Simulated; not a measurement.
Question: Each is relaxed and computed with PBE in a plane-wave PAW code. Which is the only metal?
A) MgO, rock salt
B) MnGe, rock salt
C) AlN, rock salt
D) KCl, rock salt

Answer: B, MnGe, rock salt. MnGe: metal; KCl: gap 5.05 eV (direct); AlN: gap 4.44 eV (indirect); MgO: gap 4.46 eV (direct). Spin orders computed, not proven ground states: MnGe, rock salt ferromagnetic. Constructed cells (a structure type filled with these elements, in neither database checked): MnGe, rock salt. Not the usual ambient phase: AlN, rock salt. Unstable at this level: MnGe, rock salt. All cells were relaxed under the symmetry of their starts (and spin orders); stability against distortions was not tested throughout. Scalar-relativistic: spin–orbit coupling is off unless named, which matters more the heavier the elements.

Potentials: the later of the program's two PAW sets.
